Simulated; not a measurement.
P₂Ru in space group Pnnm (No. 58; P on 4g, Ru on 2a) under volume change, HSE06 (plane waves, PAW), shape and atoms relaxed at each volume.

```tsv
V (Å³/atom)	E − E(relaxed) (meV/atom)	P (GPa)
12.985	90.6	24.66
13.413	37.9	15.04
13.841	9.0	6.89
14.269	0.0	0.00
14.697	8.0	-5.83
15.125	30.4	-10.76
```

**Question.** What does a third-order Birch–Murnaghan fit give for V₀, B₀ and B′?

**Answer.** V₀ = 14.27 Å³/atom, B₀ = 211 GPa, B′ = 4.5.

The workflow started from a Materials Project entry (that database holds measured and hypothetical structures alike); the Crystallography Open Database files this formula in space group No. 58, but the cells were not matched. Whether it is the stable phase at ambient conditions was not checked. The cell was relaxed with HSE06 under the symmetry of its start; its stability against distortions is not shown here. The run is not spin-polarised.

Potentials: the later of the program's two PAW sets.
